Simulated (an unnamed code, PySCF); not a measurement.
Find candidates with dipole moment 0.34 to 0.45 D (M06-2X/def2-TZVPD, PySCF); atomisation energy 730 to 960 kcal/mol (CCSD(T)/CBS(cc-pVTZ,cc-pVQZ) + [CCSDT(Q) - CCSD(T)]/cc-pVDZ + core + X2C, the unnamed code); highest occupied level -11 to -7.2 eV (M06-2X/def2-TZVPD, PySCF).

Several could match; the one computed here: 

```csv
substance,dipole moment,atomisation energy,highest occupied level,conditions
C3H6 (SMILES C=CC),0.40 D,862.1 kcal/mol,-8.59 eV,"gas phase, geometry r2SCAN-D4/def2-TZVP (dipole moment, level) or B3LYP-D3(BJ)/def2-TZVP (atomisation energy); atomisation energy electronic, to ground-state atoms. No spin-orbit coupling"
```

Stability and synthesis are not judged here.
